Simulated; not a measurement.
**TiO₂: why energy differences converge before total energies**

Method: DFT LDA, scalar-relativistic, plane waves, PAW.

```
CELL_PARAMETERS angstrom
2.70603 -2.70666 0.00000
2.70603 2.70666 0.00000
-2.63353 0.00000 4.79664
ATOMIC_POSITIONS crystal
Ti 0.13411 0.86589 0.25000
Ti 0.86589 0.13411 0.75000
O 0.33122 0.08876 0.66715
O 0.66878 0.91124 0.33285
O 0.91124 0.66878 0.83285
O 0.08876 0.33122 0.16715
```

| Item | Value |
| --- | --- |
| Γ-centred k-mesh | 8×8×6 |
| occupation rule | Gaussian smearing, 0.02 eV |
| spin treatment | unpolarised |

A second cell has all atoms moved and the lattice slightly strained:

```yaml
crystal:
  lattice:
    - [2.68055, -2.72841, -0.06174]
    - [2.67526, 2.72312, -0.05440]
    - [-2.70909, 0.00908, 4.80528]
  atoms:
    - { symbol: Ti, position: [0.12195, 0.85755, 0.23625] }
    - { symbol: Ti, position: [0.87558, 0.14822, 0.75586] }
    - { symbol: O, position: [0.35401, 0.09895, 0.67383] }
    - { symbol: O, position: [0.67320, 0.94190, 0.32167] }
    - { symbol: O, position: [0.96818, 0.68269, 0.84674] }
    - { symbol: O, position: [0.06404, 0.34910, 0.17459] }
```

It ran on a 6×6×6 mesh, another than the first cell's, which shifts the difference by nearly the same amount at every cutoff. Both were run at several values of the cutoff; energies per atom at zero smearing, errors against the largest value (600 eV), which isn't proved converged itself.

```
cutoff error, first cell (meV) error, second cell (meV)
200 eV                  5971.90                   6017.06
250 eV                  1651.78                   1638.70
300 eV                   415.92                    408.76
350 eV                    83.12                     83.21
420 eV                     6.15                      6.14
```

**Question.** At the largest value the second cell lies 23.80 meV/atom above the first. What is the error of that difference at each value, and where does each quantity come within 1 meV/atom?

**Answer.** The error of the difference is the second cell's error less the first's:
| cutoff | difference (meV) | its error (meV) |
| --- | --- | --- |
| 200 eV | 68.95 | 45.15 |
| 250 eV | 10.72 | -13.08 |
| 300 eV | 16.64 | -7.16 |
| 350 eV | 23.89 | 0.09 |
| 420 eV | 23.79 | 0.00 |

No value below the largest brings the first cell's total energy within 1 meV/atom, while the difference is there from 350 eV on. Most of the error cancels, by a factor of about 132 in the median. A missing short wave mostly misdescribes the region near each nucleus, which both cells share; what doesn't cancel comes largely from the change of volume and bonding.

8 further runs of this set didn't finish or converge.

Time and hardware: 12 timed runs behind this (LDA single point; inputs of 6 atoms) took 3.8 to 43 s of wall time each (median 16 s), on one thread of various AMD EPYC, Arm Neoverse and Intel Xeon processors. Launch command: `dft run input.yaml --threads 1 --pin off --max-ram 2560MiB --backend cpu --events-out ev --progress --plain --runs-dir out`. The hosts were shared with other jobs. The program was a development build.
